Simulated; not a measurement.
## AcP (WC-type structure)

Method: r²SCAN, scalar-relativistic; no spin polarisation; PAW, 600 eV, 10×10×10 k-mesh, Gaussian smearing of 0.05 eV; PAW files: the program's generated set soft_2.

```cif
data_structure
_symmetry_space_group_name_H-M 'P-6m2'
_symmetry_Int_Tables_number 187
_cell_length_a 4.2838
_cell_length_b 4.2838
_cell_length_c 3.9233
_cell_angle_alpha 90.000
_cell_angle_beta 90.000
_cell_angle_gamma 120.000
_cell_volume 62.35
loop_
_atom_site_label
_atom_site_type_symbol
_atom_site_symmetry_multiplicity
_atom_site_Wyckoff_symbol
_atom_site_fract_x
_atom_site_fract_y
_atom_site_fract_z
_atom_site_occupancy
Ac1 Ac 1 a 0.00000 0.00000 0.00000 1
P1 P 1 f 0.66667 0.33333 0.50000 1
```

The cell came from substitution into a structure type; whether the compound takes it is for experiment to say.

The cell above was scaled in volume, and shape and atoms were relaxed at each volume within its symmetry. Energies are counted from the cell above.

```csv
V (Å³/atom),ΔE (meV/atom),P from the stress (GPa)
29.929,10.97,2.82
30.552,2.82,1.39
31.176,0.00,0.08
31.799,2.03,-1.10
32.423,8.45,-2.18
33.358,25.46,-3.61
```

Do the energies and the pressures agree? Compare −ΔE/ΔV between neighbouring points (1 meV/Å³ = 0.1602 GPa) with the mean of their pressures.

```tsv
interval (Å³/atom)	−ΔE/ΔV (GPa)	mean P (GPa)
29.93 to 30.55	2.1	2.1
30.55 to 31.18	0.7	0.7
31.18 to 31.80	-0.5	-0.5
31.80 to 32.42	-1.7	-1.6
32.42 to 33.36	-2.9	-2.9
```
They differ by 0.02 GPa at most.

What do the two routes give for V0, B0 and B0′?

A third-order Birch–Murnaghan fit of the energies: V0 = 31.22 Å³/atom, B0 = 62 GPa, B0′ = 3.8. A polynomial of P in ln V, with B = −dP/d ln V at P = 0: V0 = 31.22 Å³/atom, B0 = 62 GPa, B0′ = 3.8.

Gaps on the mesh from the smallest volume to the largest (eV): 0.10, 0.14, 0.10, 0.05, metal, 0.05.

B0·V0 = 61.9 GPa × 31.22 Å³ = 12.05 eV/atom sets the scale: near the minimum ΔE ≈ ½ B0 V0 x², with x = V/V0 − 1, and a pressure of 0.6 GPa squeezes the volume by about 1 %. At the ends of the curve: x = −4.1 % predicts 10.3 meV/atom and the run gives 11.0; x = +6.9 % predicts 28.4 meV/atom and the run gives 25.5. The curve is steeper than the parabola on the compressed side and flatter on the expanded side: the bulk modulus rises with pressure.

These numbers lack spin–orbit coupling.

Wall time of the runs with 2 atoms in the input, where recorded: r2SCAN fixed-volume relaxation (5 runs), 1.8 to 2.1 min each; r2SCAN single point, 1.9 min. They ran on 2 threads of Arm Neoverse N1. Launch command: `dft run input.yaml --threads 2 --pin off --max-ram 3072MiB --backend cpu --events-out ev --progress --plain --runs-dir out`. This isn't a like-for-like benchmark. The hosts were shared, and the program was a development build.
